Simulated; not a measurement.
Question: Monolayer MoH2 (1T, P-3m1 in the vacuum cell, 3 atoms) is relaxed with r²SCAN+D4 (plane waves, PAW). What in-plane lattice and thickness result?

Answer: a = 2.740 Å; 2.25 Å between the outermost nuclei.

Electronic character: metallic. Work function: 4.78 eV. Gap with spin–orbit coupling: none.

The layer was typed in or built on a layer type; whether it exists free-standing was not checked. Symmetry was held in the r²SCAN+D4 relaxation; whether a distortion lowers the energy is not shown. The run is not spin-polarised. Spin–orbit coupling is left out wherever it is not named.

Potentials: the later of the program's two PAW sets.
